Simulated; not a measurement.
Q: Each is relaxed and computed with PBE in a plane-wave PAW code. Which is the only metal?
(A) BAs, P6_222 (B on 3d, As on 3c)
(B) GaAs, rock salt
(C) BaS, rock salt
(D) GaN, P4_2/mnm (Ga on 4g, N on 4f)

A: B, GaAs, rock salt. GaAs: metal; GaN: gap 1.73 eV; BaS: gap 2.23 eV (indirect); BAs: gap 0.48 eV (indirect). Constructed cells (a structure type filled with these elements, in neither database checked): BAs, P6_222 (B on 3d, As on 3c); GaN, P4_2/mnm (Ga on 4g, N on 4f). Typed or built start, not in the databases checked: GaAs, rock salt. Not the usual ambient phase: GaAs, rock salt; GaN, P4_2/mnm (Ga on 4g, N on 4f); BAs, P6_222 (B on 3d, As on 3c). All cells were relaxed under the symmetry of their starts (and spin orders); stability against distortions was not tested throughout. Spin–orbit coupling is left out wherever it is not named.

Potentials: the later of the program's two PAW sets.
